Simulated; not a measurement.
Input:

Input:
```yaml
crystal:
  lattice:
    - [3.8580479517, 0.0, 0.0]
    - [-1.9290239759, 3.3411675352, 0.0]
    - [0.0, 0.0, 5.469055611]
  atoms:
    - { symbol: Ni, position: [0.0, 0.0, 0.0] }
    - { symbol: Te, position: [0.3333333333, 0.6666666667, 0.2380482706] }
    - { symbol: Te, position: [0.6666666667, 0.3333333333, 0.7619517294] }
kpoints:
  mp_grid: { grid: [12, 12, 8] }
  band_path:
    path:
      - [[0.0, 0.0, 0.0], [0.5, 0.0, 0.0], [0.3333333333, 0.3333333333, 0.0], [0.0, 0.0, 0.0], [0.0, 0.0, 0.5], [0.5, 0.0, 0.5], [0.3333333333, 0.3333333333, 0.5], [0.0, 0.0, 0.5]]  # Γ-M-K-Γ-A-L-H-A
      - [[0.5, 0.0, 0.5], [0.5, 0.0, 0.0]]  # L-M
      - [[0.3333333333, 0.3333333333, 0.5], [0.3333333333, 0.3333333333, 0.0]]  # H-K
    npoints: 12
hamiltonian:
  xc: r2scan
  pseudopotentials: { paw: { folder: ./paw }, kind: paw }
scf:
  n_extra_bands: 8
  convergence: { dr2_threshold: 0.0000000001 }
  occupations: { method: gaussian, width: 0.05 }
checkpoint: { write: metal.run }
output:
  forces: true
  stress: true
  eigenvalues: true
  cutoff_correction: 700 eV
  dos:
    e_range: [-15.0, 12.0]
    de: 0.05
    nscf_kmesh: { grid: [19, 19, 12] }
    projected: { site_lists: { cell: [Ni, Te] } }
```

Output (shortened):

```
Pseudopotential: Ni, paw, valence charge 18
Pseudopotential: Te, paw, valence charge 16
Functional definition: r2SCAN
Crystal: 3 atoms, lattice volume = 70.498 Å³
Basis set: ecut = 500 eV, 1753 PW (Γ), exchange–correlation on 120×120×160 points (64 copies of the dense FFT grid, shifted against one another)
Bands: 33, of which v1, the nominal top of the filled ones, is band 25 counted from 1 (24 counted from 0)
Symmetry: 12 space group operations
Space group: P-3m1 (ITA 164), of the structure as read, at distance tolerance 4.1e-5 Å
k-points: 131 of 1152
SCF iter   1: F=—  HF=-19839.948675 eV  |F-HF|=—  |Δ(HF+E_count)|=         —  Δρ=2.01e-1  dr2=2.83e1  dr2_τ=1.94e-1  ethr=3.10e-3  ⟨swp⟩=8.5  Hψ=22377  notcnv=0  defer=50
preconditioner: auto → Kerker (q_TF=auto, 2.576 Å⁻¹)
SCF iter   2: F=—  HF=-19839.108135 eV  |F-HF|=—  |Δ(HF+E_count)|=   8.41e-1  Δρ=2.76e-1  dr2=3.06e1  dr2_τ=1.25e-1  ethr=3.10e-3  ⟨swp⟩=4.0  Hψ=11620  notcnv=0  defer=294
SCF iter   3: F=—  HF=-19836.075495 eV  |F-HF|=—  |Δ(HF+E_count)|=    3.03e0  Δρ=3.97e-2  dr2=1.22e0  dr2_τ=1.87e-1  ethr=3.10e-3  ⟨swp⟩=3.0  Hψ=10018  notcnv=0  defer=298
SCF iter   4: F=—  HF=-19835.996091 eV  |F-HF|=—  |Δ(HF+E_count)|=   7.94e-2  Δρ=1.06e-1  dr2=5.85e0  dr2_τ=1.32e-1  ethr=2.43e-3  ⟨swp⟩=3.1  Hψ=7804  notcnv=0  defer=299  recentre
SCF iter   5: F=—  HF=-19835.993364 eV  |F-HF|=—  |Δ(HF+E_count)|=   2.73e-3  Δρ=7.93e-2  dr2=3.34e0  dr2_τ=2.60e-2  ethr=2.43e-3  ⟨swp⟩=2.0  Hψ=5893  notcnv=0  defer=295
SCF iter   6: F=—  HF=-19835.778229 eV  |F-HF|=—  |Δ(HF+E_count)|=   2.15e-1  Δρ=1.07e-2  dr2=5.80e-2  dr2_τ=1.74e-4  ethr=2.43e-3  ⟨swp⟩=2.1  Hψ=5641  notcnv=0  defer=295
SCF iter   7: F=—  HF=-19835.780918 eV  |F-HF|=—  |Δ(HF+E_count)|=   2.69e-3  Δρ=8.49e-3  dr2=5.02e-2  dr2_τ=4.25e-4  ethr=1.16e-4  ⟨swp⟩=2.0  Hψ=6035  notcnv=0  defer=300
SCF iter   8: F=—  HF=-19835.777338 eV  |F-HF|=—  |Δ(HF+E_count)|=   3.58e-3  Δρ=1.49e-3  dr2=2.03e-3  dr2_τ=2.81e-5  ethr=1.00e-4  ⟨swp⟩=2.0  Hψ=4696  notcnv=0  defer=300
SCF iter  16: F=-19835.777209 eV  HF=-19835.777209 eV  |F-HF|=4.00e-11  |Δ(HF+E_count)|=  3.27e-11  Δρ=3.37e-7  dr2=6.58e-11  dr2_τ=2.50e-12  ethr=1.00e-12  ⟨swp⟩=13.6  Hψ=26016  notcnv=0
SCF 1 converged in 16 iterations: F = -19835.777209 eV  dr2 = 6.58e-11
NSCF: frozen V_eff on 111 k-points
NSCF: frozen V_eff on 430 k-points
SCF converged after 16 iterations
Free energy (F): -19835.777209 eV
Harris-Foulkes:  -19835.777209 eV  (|F-HF|=4.00e-11)
Internal energy: -19835.774797 eV  (E = F + TS)
E sigma→0 (E₀):  -19835.776003 eV
Entropy (-TS):   -0.002413 eV (-0.804 meV/atom)
Estimated correction to a cutoff of 700 eV: -0.003650 eV
Fermi energy:    11.664631 eV
--- Per-component energies (eV) ---
  E_band       = -895.502360
  E_kinetic    = 684.640661
  E_local      = -7381.002150  (includes V_loc(G=0)·N_el)
  E_nonlocal   = 16.750952
  E_hartree    = 3792.379513
  E_xc         = -335.716711
  E_vxc        = -378.369444  (∫ρ·V_xc dr)
  E_paw        = -11060.716524  (= ΣΔE_a)
  E_vpaw       = -1446.070053  (= ΣTr[D̂ρ^β])
  E_aug_tail   = 0.000511  (compensation charges beyond the density's cutoff)
  E_vtau       = 23.787437  (kinetic-family band-sum trace: ∫τ·v_τ [+ j·A + Jᵃ·Aᵃ] dr)
  E_ewald      = -5552.380729
  E_core_change = 0.269680  (= ΣΔE_core)
  E_smearing   = -0.002413  (= −TS)
  E_closure    =  0.000000  (closes the sum)
  Σ components = -19835.777209   (vs F -19835.777209, Δ=0.00e0)
  [band-id]    e_kinetic+e_local+e_nonlocal+2·e_hartree+e_vxc+e_vpaw+e_augmentation_tail+e_vtau = -895.503060   (vs E_band -895.502360, Δ=-7.00e-4)
--- Forces (eV/Å), atoms counted from 1 ---
  atom   1  Ni     0.00000000     0.00000000     0.00000000
  atom   2  Te     0.00000000     0.00000000    -0.00013341
  atom   3  Te     0.00000000     0.00000000     0.00013341
  max |Σ_I F_I| component: 9.25e-18 eV/Å
--- Stress (GPa, compression-positive) ---
        0.000329       0.000000       0.000000
        0.000000       0.000329       0.000000
        0.000000       0.000000       0.000111
  P = ⅓ Tr σ = 0.0003 GPa (0.003 kbar)
--- Band table (eV; the first three rows and the last of 131) ---
  k-point 0: bands = ["-95.7007", "-54.6332", "-54.6332", "-54.5581", "-26.5198", "-26.5198", "-26.5180", "-26.5165", "-26.5008", "-26.5008", "-26.4769", "-26.4769", "-26.4737", "-26.4737", "-2.6041", "0.6602", "5.4360", "7.7831", "7.7831", "9.2036", …
  k-point 1: bands = ["-95.7007", "-54.6332", "-54.6332", "-54.5581", "-26.5192", "-26.5192", "-26.5181", "-26.5164", "-26.5016", "-26.5016", "-26.4770", "-26.4770", "-26.4733", "-26.4733", "-2.5447", "0.4566", "5.7534", "7.7936", "7.7936", "9.2018", …
  k-point 2: bands = ["-95.7007", "-54.6332", "-54.6332", "-54.5581", "-26.5183", "-26.5176", "-26.5176", "-26.5162", "-26.5039", "-26.5039", "-26.4772", "-26.4772", "-26.4726", "-26.4726", "-2.3770", "-0.0082", "6.5451", "7.8195", "7.8195", "9.1975", …
  k-point 130: bands = ["-95.7007", "-54.6337", "-54.6337", "-54.5581", "-26.5211", "-26.5211", "-26.5176", "-26.5054", "-26.5032", "-26.5032", "-26.4741", "-26.4714", "-26.4714", "-26.4691", "0.1210", "0.1210", "6.0799", "6.1316", "6.1316", "7.8718", …
```

Cost: around 90 core-seconds (rough) on shared cores.

The workflow started from a Materials Project entry (that database holds measured and hypothetical structures alike); the Crystallography Open Database files this formula in space group No. 164, but the cells were not matched. Whether it is the stable phase at ambient conditions was not checked. The cell was relaxed with r²SCAN under the symmetry of its start; its stability against distortions is not shown here. The run is not spin-polarised. A crystal of weakly bound layers computed without a dispersion correction: the cell and the soft elastic constants depend strongly on that. Scalar-relativistic: spin–orbit coupling is off unless named, which matters more the heavier the elements.

Potentials: the earlier of the program's two PAW sets. The files were generated under PBE; for other functionals the program regenerates the frozen cores, and for LDA and PBEsol the local potential too.

The program is a plane-wave DFT code.
